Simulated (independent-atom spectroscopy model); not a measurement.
# X-ray reflectivity of GaAs / SrTiO₃

Simulated: specular X-ray reflectivity by Parratt recursion with Névot-Croce roughness and Henke factors; no beam divergence or background; θ is the grazing angle of incidence, not 2θ. Photon energy 8047.8 eV; layers from the top.

```
 layer  density (g/cm³)  thickness (nm)  roughness of its top (nm)
  GaAs             4.78            4.08                       0.37
SrTiO₃             5.12       substrate                       0.36
```

(θ (°), log₁₀ R): (0.100, -0.01), (0.150, -0.02), (0.200, -0.03), (0.250, -0.04), (0.300, -0.12), (0.350, -0.90), (0.400, -1.40), (0.450, -1.77), (0.500, -2.08), (0.550, -2.33), (0.600, -2.53), (0.650, -2.70), (0.700, -2.83), (0.750, -2.93), (0.800, -3.02), (0.850, -3.10), (0.900, -3.17), (0.950, -3.24), (1.000, -3.32), (1.050, -3.40), (1.100, -3.49), (1.150, -3.58), (1.200, -3.67), (1.250, -3.78), (1.300, -3.89), (1.350, -4.00), (1.400, -4.12), (1.450, -4.24), (1.500, -4.36), (1.550, -4.47), (1.600, -4.57), (1.650, -4.66), (1.700, -4.73), (1.750, -4.79), (1.800, -4.83), (1.850, -4.86), (1.900, -4.89), (1.950, -4.92), (2.000, -4.95), (2.050, -4.99), (2.100, -5.03), (2.150, -5.09), (2.200, -5.15), (2.250, -5.22), (2.300, -5.30), (2.350, -5.38), (2.400, -5.48), (2.450, -5.57), (2.500, -5.68), (2.550, -5.79), (2.600, -5.89), (2.650, -5.99), (2.700, -6.07), (2.750, -6.14), (2.800, -6.20), (2.850, -6.24), (2.900, -6.27), (2.950, -6.29), (3.000, -6.32), (3.050, -6.34)

The reflectivity stays below one half from 0.35° on. Away from its ends the grid shows no minima deeper than 0.02 in log₁₀ R, and log₁₀ R is -6.3 at 3.05°.
